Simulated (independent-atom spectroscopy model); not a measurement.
Line intensities are computed for a thin foil, without absorption or detector efficiency. Only a fixed set of main lines is modelled (Kα, Kβ; from Sc Lℓ, Lη, Lα, Lβ1-4,6,15, Lγ1-3; from Gd Mα and Mβ, which are rough), and Siegbahn partners within 80 eV are merged at their weighted mean. Lines under 0.5 % are left out. Conditions: 200 keV beam, spectrum up to 20 keV.

Problem. Which composition gives this spectrum?

```
energy (keV)  relative intensity
       1.037                 4.6
       1.068                 1.8
       1.188                94.6
       1.219                40.0
       1.291                 5.2
       2.377                 3.7
       2.519                 1.1
       2.696               100.0
       2.834                36.3
       2.906                 8.5
       2.923                0.69
       3.001                 6.7
       3.144                 2.5
       3.364                 1.5
       4.121                 1.7
       4.529                0.54
       4.649                43.9
       5.042                19.4
       5.062                 3.0
       5.143                 4.6
       5.384                 7.2
       5.792                 3.2
       6.069                 1.8
       9.876                79.5
      10.980                11.4
```

In this model the signal per atom, relative to the largest, is 0.946 for the peak at 1.188, 1.00 for the peak at 2.696, 0.877 for the peak at 4.649.

A. LaGe₂Rh₂
B. La₃Ge₄Rh₄
C. La₂Ge₅Rh₃
D. LaGe₃Rh

Solution. A. Assignments: 1.037 Ge Lℓ, 1.068 Ge Lη, 1.188 Ge Lα1,2, 1.219 Ge Lβ1, 1.291 Ge Lβ3,4, 2.377 Rh Lℓ, 2.519 Rh Lη, 2.696 Rh Lα1,2, 2.834 Rh Lβ1, 2.906 Rh Lβ3,4, 2.923 Rh Lβ6, 3.001 Rh Lβ2,15, 3.144 Rh Lγ1, 3.364 Rh Lγ2,3, 4.121 La Lℓ, 4.529 La Lη, 4.649 La Lα1,2, 5.042 La Lβ1, 5.062 La Lβ4, 5.143 La Lβ3, 5.384 La Lβ2,15, 5.792 La Lγ1, 6.069 La Lγ2,3, 9.876 Ge Kα1,2, 10.980 Ge Kβ1,3. Intensity over signal per atom gives Ge 94.6/0.946 ≈ 100, Rh 100.0/1.00 ≈ 100, La 43.9/0.877 ≈ 50, in the ratio 2 : 2 : 1.
